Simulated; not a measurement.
The relaxed structure here is a generated cell of WC: the first start was made by placing the elements on the sites of a structure type, and the end was not matched to a known phase here, so it may be hypothetical. Known forms of WC include space group No. 187.

A relaxed structure of WC. Space group I4₁md (No. 109). Computed with r2SCAN (plane waves to 500 eV, PAW, scalar-relativistic).

```xyz
4
Lattice="-1.4367 1.4367 5.0451 1.4367 -1.4367 5.0451 1.4367 1.4367 -5.0451" Properties=species:S:1:pos:R:3 pbc="T T T"
W      0.0000     0.0000    10.0830
W      0.0000     1.4367     2.5154
C      0.0000     0.0000     4.2046
C      1.4367     0.0000     1.6821
```

```yaml
volume_per_atom: 10.41 Å³
density: 15.62 g/cm³
band_gap: no gap (metallic)
Density of states at the Fermi level: about 0.043 states/eV/atom (0.05 eV Fermi–Dirac broadening, 23×23×23 k-mesh)
shortest_distances: C–W 2.20 Å; W–W 2.87 Å; C–C 2.87 Å
k-mesh: 23×23×23
```

Band energies at high-symmetry points (eV from the Fermi level; labels of this space group; no spin-orbit coupling), from −5 eV up to 2.7 eV:

```csv
point,energies
Γ,-4.89 -3.85 -3.64 -3.09 -3.09 -2.14 -2.14 2.04
X,-3.62 -3.62 -0.81 -0.81
P,-4.00 -4.00 -0.65 -0.65
N,-4.57 -4.38 -3.41 -2.90 -2.39 -0.78 0.38 2.27
M,-4.41 -4.41 -4.06 -4.06 -0.57 -0.57 2.48 2.48
S,-4.53 -4.12 -3.46 -3.39 -2.27 -0.42 0.08
S0,-4.53 -4.12 -3.46 -3.39 -2.27 -0.42 0.08
R,-3.59 -3.59 -0.89 -0.89
```

No spin polarisation in the result.

The run could not lose the symmetry of its start: the end is stationary, and may be a saddle point rather than a minimum.
